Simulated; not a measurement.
SnS₂:
```
CELL_PARAMETERS angstrom
      1.78630     1.03132     5.59149
     -1.78630     1.03132     5.59149
      0.00000    -2.06264     5.59149
ATOMIC_POSITIONS crystal
  Sn 0.99976 0.99976 0.99976
  S  0.23795 0.23795 0.23795
  S  0.42899 0.42899 0.42899
```

Relaxed with LDA. Special points in fractions of this cell's reciprocal vectors: Γ (0.000, 0.000, 0.000); T (0.500, 0.500, 0.500); H2 (0.811, 0.189, 0.500); H0 (0.500, -0.189, 0.189); L (0.500, 0.000, 0.000); S0 (0.345, -0.345, 0.000); S2 (0.655, 0.000, 0.345); F (0.500, 0.000, 0.500).

Problem. List the band energies nearest the Fermi level at these points for the unnamed program at the LDA level (PAW).

Solution. In eV from the Fermi level; about four levels below and three above (degenerate sets whole), none deeper than 8.9 eV; points with the same levels are listed once.

| k | below | above |
|---|---|---|
| Γ | -1.07 -1.07 -0.68 -0.18 | 4.31 4.36 4.36 |
| T | -1.77 -1.77 -0.57 -0.57 | 1.43 3.89 4.15 4.15 |
| H2 | -4.70 -4.11 -2.75 -1.30 | 0.99 2.13 6.01 |
| L | -4.12 -2.85 -1.96 -1.69 | 0.39 1.75 4.04 |
| S0 | -4.96 -3.81 -3.07 -1.14 | 0.83 2.45 5.76 |
| F | -3.89 -3.38 -2.07 -0.98 | 0.81 2.51 4.16 |

Space group R3m. The cell is a constructed one: a structure type filled with these elements; neither database checked (COD, Materials Project) lists it. It is not the phase usual at ambient conditions (space group No. 164). The cell was relaxed with LDA under the symmetry of its start; of distortions, only those at the zone centre were tested. A crystal of weakly bound layers computed without a dispersion correction: the cell and the soft elastic constants depend strongly on that. Scalar-relativistic: spin–orbit coupling is off unless named, which matters more the heavier the elements.

Potentials: the later of the program's two PAW sets.
